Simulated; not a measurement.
V:
```
CELL_PARAMETERS angstrom
      4.60103     0.00000     0.00000
      0.00000     4.60103     0.00000
      0.00000     0.00000    26.00000
ATOMIC_POSITIONS crystal
  V  0.19514 0.69514 0.50000
  V  0.80486 0.30486 0.50000
  V  0.30486 0.19514 0.50000
  V  0.69514 0.80486 0.50000
```
The layer is periodic in x and y and isolated along z.

Relaxed with PBE.

Problem. All from plane-wave PAW PBE, unless another level is named. Give the electronic character.

Solution. metallic.

Problem. And the work function?

Solution. 5.03 eV.

Space group P4/mbm. The layer was typed in or built on a layer type; whether it exists free-standing was not checked. It is flat by the symmetry kept. The cell was relaxed with PBE under the symmetry of its start; its stability against distortions is not shown here. The workflow began spin-polarised and lost its moments.

Potentials: the later of the program's two PAW sets.
